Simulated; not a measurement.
The cell whose phonons are given is a generated cell of SnO: the first start was made by placing the elements on the sites of a structure type, and the end was not matched to a known phase here, so it may be hypothetical. Known forms of SnO include space group No. 129.

Phonons of a relaxed structure of SnO by density-functional perturbation theory (low response-accuracy setting, no LO–TO term) at Γ and zone-boundary points with q components 0 or ½ of the primitive reciprocal vectors. All values below come from PBEsol (plane waves to 420 eV, PAW, scalar-relativistic). Γ-centred k-mesh 10×10×6, Fermi–Dirac smearing 0.05 eV. The values are rounded to 5 cm⁻¹; in metals and narrow-gap cells they move by 10 % and more with mesh and smearing.

```xyz
4
Lattice="3.7956 0.0000 0.0000 -1.8978 3.2871 0.0000 0.0000 0.0000 6.2656" Properties=species:S:1:pos:R:3 pbc="T T T"
Sn     0.0000     2.1914     1.4128
Sn     1.8978     1.0957     4.8528
O      0.0000     2.1914     5.5164
O      1.8978     1.0957     0.7492
```

Space group P-3m1 (No. 164).

```tsv
q	wavenumbers (cm⁻¹; i marks imaginary)
Γ	0 (×3), 90 (×2), 185, 245 (×2), 355 (×2), 415, 460
M (½, 0, 0)	125i, 80, 100 (×2), 105, 160, 180, 225, 295, 350, 435, 460
A (0, 0, ½)	20 (×2), 35, 90 (×2), 185, 245 (×2), 355 (×2), 450, 530
L (½, 0, ½)	105i, 80, 100 (×2), 105, 170, 180, 210, 270, 345, 420, 475
```

It is dynamically unstable: imaginary modes at M (½, 0, 0) (125i cm⁻¹), L (½, 0, ½) (105i cm⁻¹).

Following the mode at M (½, 0, 0): The pattern moves Sn by 0.12, O by 1.00 (largest amplitude of each element, relative to the largest of all) and lowers the symmetry to P2₁/c (No. 14) in a cell of 8 atoms. On relaxation it does not go back: it reaches P2₁/c (No. 14), 0.145 eV/atom below the parent; volume -3.1 %; gap 0.71 → 1.10 eV (no spin-orbit coupling).

```cif
data_O4Sn4
_chemical_formula_sum 'Sn4 O4'
_space_group_name_H-M_alt 'P21/c'
_space_group_IT_number 14
_space_group_name_Hall '-P 2ybc'
_cell_length_a 5.47923
_cell_length_b 4.82530
_cell_length_c 5.88828
_cell_angle_alpha 90.000
_cell_angle_beta 103.403
_cell_angle_gamma 90.000
loop_
_space_group_symop_operation_xyz
  'x, y, z'
  '-x, -y, -z'
  '-x, y+1/2, -z+1/2'
  'x, -y+1/2, z+1/2'
loop_
_atom_site_label
_atom_site_type_symbol
_atom_site_symmetry_multiplicity
_atom_site_Wyckoff_symbol
_atom_site_fract_x
_atom_site_fract_y
_atom_site_fract_z
_atom_site_occupancy
Sn1 Sn 4 e 0.25213 0.50033 0.22279 1
O1 O 4 e 0.11199 0.18130 0.39230 1
```

No spin polarisation in the result.
